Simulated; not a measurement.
CaGaN:
Space group P4/nmm, origin choice 1 (No. 129); a = 3.590 Å, b = 3.590 Å, c = 7.564 Å, α = 90.00°, β = 90.00°, γ = 90.00°

```tsv
atom	site	symmetry	x	y	z
Ga	2c	4mm	0.0000	0.5000	0.0833
Ca	2c	4mm	0.5000	0.0000	0.3515
N	2c	4mm	0.0000	0.5000	0.3295
```

Relaxed at zero pressure with DFT-PBE with PAW potentials.

Task: The volume is lowered by 3 % and shape and atoms relax at that volume. What pressure results, and how do the axes share the change?

Result: 2.4 GPa; a -1.2 %, b -1.2 %, c -0.7 %; the energy rises by 4 meV/atom.

Task: Give the new structure.

Result: 
Space group P4/nmm, origin choice 1 (No. 129); a = 3.5482 Å, b = 3.5482 Å, c = 7.5115 Å, α = 90.00°, β = 90.00°, γ = 90.00°

```tsv
atom	site	symmetry	x	y	z
Ga	2c	4mm	0.0000	0.5000	0.0822
Ca	2c	4mm	0.5000	0.0000	0.3510
N	2c	4mm	0.0000	0.5000	0.3294
```

The phase is kept; no other phase was compared at this pressure.

The workflow started from an entry of the Crystallography Open Database (COD). Whether it is the stable phase at ambient conditions was not checked. The cell was relaxed with PBE under the symmetry of its start; its stability against distortions is not shown here.

Potentials: the later of the program's two PAW sets.
